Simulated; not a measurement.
GaIr₃N (anti-perovskite), relaxed with PBE (plane waves, PAW): a = b = c = 4.093 Å, α = β = γ = 90.00°.

ΔH_f (eV/atom): 0.59
B₀ by P(V) fit (GPa): 242

Problem. The same phase is relaxed and computed with PBEsol in the same code. What are the cell and these values now?

Solution. a = 4.046 Å, b = 4.046 Å, c = 4.046 Å, α = 90.00°, β = 90.00°, γ = 90.00°.

- ΔH_f (eV/atom): 0.54
- B₀ by P(V) fit (GPa): 272

Typed or built starts, not in the databases checked: GaIr3N, anti-perovskite. Began spin-polarised and lost the moments: GaIr3N, anti-perovskite with PBE; GaIr3N, anti-perovskite with PBEsol. Unstable at this level: GaIr3N, anti-perovskite with PBEsol. All cells were relaxed under the symmetry of their starts (and spin orders); stability against distortions was not tested throughout. Spin–orbit coupling is left out wherever it is not named.

Potentials: the later of the program's two PAW sets.

The program is a plane-wave DFT code.

Formation energies count from the lowest solids of the elements computed at the same level, not from gases.
